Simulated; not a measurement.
## How far is this AlRu₅ from the hull?

Computed with DFT PBE, scalar-relativistic, plane waves, PAW. All cells share a 420 eV cutoff and Γ-centred k meshes spaced about 0.3 Å⁻¹ or finer (0.25 for metals, 2π included). No spin polarisation.

Formation energies are uncorrected and refer to the elements' standard structures at the same level.

Temperature and zero-point effects are left out.

The competitors are the elements and 6 reference phases of this chemical system (from databases or known types: Al13Ru4, Al2Ru, Al3Ru, Al3Ru2, Al6Ru, AlRu), relaxed at the same level; other known phases may be missing.

The candidate was reached from: a cell proposed by chemical analogy.

```cif
data_structure
_symmetry_space_group_name_H-M 'P 1'
_symmetry_Int_Tables_number 1
_cell_length_a 2.7503
_cell_length_b 2.7503
_cell_length_c 12.6732
_cell_angle_alpha 90.000
_cell_angle_beta 90.000
_cell_angle_gamma 120.000
_cell_volume 83.02
loop_
_atom_site_label
_atom_site_type_symbol
_atom_site_fract_x
_atom_site_fract_y
_atom_site_fract_z
_atom_site_occupancy
Al1 Al 0.00000 0.00000 0.00000 1
Ru1 Ru 0.33333 0.66667 0.16501 1
Ru2 Ru 0.00000 0.00000 0.33226 1
Ru3 Ru 0.33333 0.66667 0.50000 1
Ru4 Ru 0.33333 0.66667 0.83499 1
Ru5 Ru 0.00000 0.00000 0.66774 1
```

Task: Into what would it decompose?

Result: Its formation energy is -0.113 eV/atom. The lowest competing mixture at this composition is this:

| phase | space group | source | share of atoms | ΔE_f (eV/atom) |
| --- | --- | --- | --- | --- |
| Ru | - | element | 0.6667 | 0.000 |
| AlRu | Pm-3m (No. 221) | Materials Project | 0.3333 | -0.638 |

The mixture lies at -0.213 eV/atom, and the candidate lies 100 meV/atom above it. The candidate matches no cell in the subsets of the Crystallography Open Database and the Materials Project at hand. It is metastable at best. Phonons aren't part of this comparison.
